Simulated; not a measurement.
An elastic tensor (GPa, Voigt order, standard axes) from PBEsol in a plane-wave PAW code:

```
138  156  156  0.0  0.0  0.0
156  138  156  0.0  0.0  0.0
156  156  138  0.0  0.0  0.0
0.0  0.0  0.0  6.7  0.0  0.0
0.0  0.0  0.0  0.0  6.7  0.0
0.0  0.0  0.0  0.0  0.0  6.7
```

Q: Which compound is it?
A) Rh, diamond
B) TaN, Pm-3m (Ta on 3c, N on 3d)
C) Ge, diamond
D) Sn, diamond

A: A, Rh, diamond

Space group Fd-3m (diamond). The start of the workflow was typed in or built on a structure type; neither database checked (COD, Materials Project) lists it. It is not the phase usual at ambient conditions (space group No. 225). The PBEsol relaxation kept the symmetry of its start. At this level the phase is mechanically unstable. The workflow began spin-polarised and lost its moments. As this level gives no gap, shear constants depend on the k-mesh and smearing (Fermi–Dirac, 0.1 eV here).

Potentials: the earlier of the program's two PAW sets. The files were generated under PBE; for other functionals the program regenerates the frozen cores, and for LDA and PBEsol the local potential too.
